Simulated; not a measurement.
Monolayer W2CCl2 (M2XT2 MXene (fcc sites)-type, P-3m1 in the vacuum cell, 5 atoms) under equal strain ε along x and y, atoms relaxed, the unnamed program at the r²SCAN+D4 level (PAW). Strained cells keep size and symmetry, so buckling is not allowed; words on stability below refer to the unstrained layer.

```tsv
ε (%)	tension xx (N/m)
-4	-10.21
-2	?
0	0.00
2	5.93
4	10.10
```

Q: Fit the shown tensions and predict the withheld one.

A: A parabola gives σ = 0.38 + 257.0ε + (-231)ε² N/m. At ε = -0.02 that is -4.85 N/m. The run itself gave -6.99 N/m. The tension changes less steeply beyond 2 % strain on either side, which a parabola cannot follow, so its slope at ε = 0 is too low to serve as C11 + C12.

The layer was typed in or built on a layer type; whether it exists free-standing was not checked. The cell was relaxed with r²SCAN+D4 under the symmetry of its start; its stability against distortions is not shown here. The run is not spin-polarised. Scalar-relativistic: spin–orbit coupling is off unless named, which matters more the heavier the elements.

Potentials: the later of the program's two PAW sets.
